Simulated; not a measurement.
**Question.** NbP in space group I4_1md (No. 109; Nb on 4a, P on 4a) is relaxed with DFT-LDA with PAW potentials. What lattice parameters of the conventional cell result?

**Answer.** a = 3.304 Å, c = 11.230 Å.

**Question.** Give the free coordinates with the occupied sites.

**Answer.** In one choice of origin and axes:

```tsv
atom	site	symmetry	x	y	z
Nb	4a	2mm.	0.0000	0.0000	0.7491
P	4a	2mm.	0.0000	0.0000	0.1669
```

**Question.** Is it a metal or does it have a gap at this level?

**Answer.** No gap at this level.

Symmetry was held in the LDA relaxation; of distortions, only those at the zone centre were tested. The run is not spin-polarised. A small band overlap can be real or an error of a semilocal functional. Scalar-relativistic: spin–orbit coupling is off unless named, which matters more the heavier the elements.

Potentials: the later of the program's two PAW sets.
